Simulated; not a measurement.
A starting guess for Tl:

```
CELL_PARAMETERS angstrom
      3.46000     0.00000     0.00000
     -1.73000     2.99645     0.00000
      0.00000     0.00000     5.53254
ATOMIC_POSITIONS crystal
  Tl 0.33333 0.66667 0.75000
  Tl 0.66667 0.33333 0.25000
```

Problem. What pressure does PBE+D3(BJ) in a plane-wave PAW code find here?

Solution. 1.1 GPa.

Problem. Cell and atoms are relaxed under the start's symmetry. What changes?

Solution. The volume grows by 3.1 % and the energy changes by -3 meV/atom; space group P6_3/mmc. Structure at the end of this first relaxation, on a coarse k-mesh:
```
CELL_PARAMETERS angstrom
      3.49372     0.00000     0.00000
     -1.74686     3.02565     0.00000
      0.00000     0.00000     5.59220
ATOMIC_POSITIONS crystal
  Tl 0.33333 0.66667 0.75000
  Tl 0.66667 0.33333 0.25000
```

The cell was relaxed with PBE+D3(BJ) under the symmetry of its start. The pairwise dispersion correction was not fitted to metals. Spin–orbit coupling is left out wherever it is not named.

Potentials: the earlier of the program's two PAW sets.
